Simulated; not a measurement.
Values for one crystal, relaxed and computed with DFT-r²SCAN with PAW potentials; other levels are named.

- Volume per atom: 20.09 Å³
- Electronic character: metallic (no gap)
- Density of states at the Fermi level: 0.42 states/eV per atom (mean over ±0.08 eV)
- Formation energy from the elements (no fitted shifts): -602 meV/atom

**Question.** Which compound is it?
A) EuGe3Pd, I4mm (Eu on 2a, Ge on 4b, Ge on 2a, Pd on 2a)
B) CeSi3Os, I4mm (Ce on 2a, Si on 2a, Si on 4b, Os on 2a)
C) EuSbAu, P6_3/mmc (Eu on 2a, Sb on 2c, Au on 2d)
D) EuP2Pd2, I4/mmm (Eu on 2a, P on 4e, Pd on 4d)

**Answer.** A, EuGe3Pd, I4mm (Eu on 2a, Ge on 4b, Ge on 2a, Pd on 2a)

The workflow started from a Materials Project entry (that database holds measured and hypothetical structures alike); the Crystallography Open Database copy checked does not list it. Its standing as an ambient phase is unchecked. Symmetry was held in the r²SCAN relaxation; whether a distortion lowers the energy is not shown. Spin order of the final state: ferromagnetic, the only order run, not a proven ground state. Caveat: open 4f shells can settle in a state that is not the lowest. Other orbital occupations within this spin state were not tried. No Hubbard U is applied. The references are the lowest solids computed at this level, not always the standard phases. Spin–orbit coupling is left out wherever it is not named.

Potentials: the later of the program's two PAW sets.
